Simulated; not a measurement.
RbI:
```xyz
2
Lattice="0.0000 3.7441 3.7441 3.7441 0.0000 3.7441 3.7441 3.7441 0.0000" Properties=species:S:1:pos:R:3 pbc="T T T"
Rb     0.0000     0.0000     0.0000
I      3.7441     3.7441     3.7441
```

Cartesian axes are those of the cell as given.

### Question
Give the high-frequency dielectric tensor and the Born effective charge tensors of the independent atoms from DFPT, DFT-PBE with PAW potentials.

### Answer

ε∞:
```
2.71  0.00  0.00
0.00  2.71  0.00
0.00  0.00  2.71
```
Z* of atom 1 (Rb), rows: field, columns: displacement, in e:
```
1.17  0.00  0.00
0.00  1.17  0.00
0.00  0.00  1.17
```
Z* of atom 2 (I), rows: field, columns: displacement, in e:
```
-1.17   0.00   0.00
 0.00  -1.17   0.00
 0.00   0.00  -1.17
```

Static charges for comparison (Bader): Rb1 +0.82, I2 -0.82 e. Born charges measure polarisation by displacement and can exceed these by far.

Space group Fm-3m (rock salt). The PBE relaxation kept the symmetry of its start. Spin–orbit coupling is left out wherever it is not named.

Potentials: the later of the program's two PAW sets.
